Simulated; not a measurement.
TiS₂:
Space group P-3m1 (No. 164); a = b = 3.4148 Å, c = 5.7889 Å, α = β = 90.00°, γ = 120.00°

```tsv
atom	site	symmetry	x	y	z
Ti	1a	-3m.	0.0000	0.0000	0.0000
S	2d	3m.	0.3333	0.6667	0.2421
```

Relaxed with r²SCAN+D4.

Problem. Decompose the optical modes at the zone centre into irreducible representations, and say which are infrared and Raman allowed.

Solution. Point group -3m: Γ_opt = A1g + A2u + Eg + Eu. Infrared: A2u, Eu. Raman: A1g, Eg.

Problem. Assign frequencies (DFPT, the unnamed program at the r²SCAN+D4 level (PAW); without the LO–TO term).

Solution. Eu 100, Eg 250, A1g 342, A2u 377 cm⁻¹.

Symmetry was held in the r²SCAN+D4 relaxation; phonons on a q-mesh show no instability. No spin polarisation was allowed.

Potentials: the later of the program's two PAW sets.
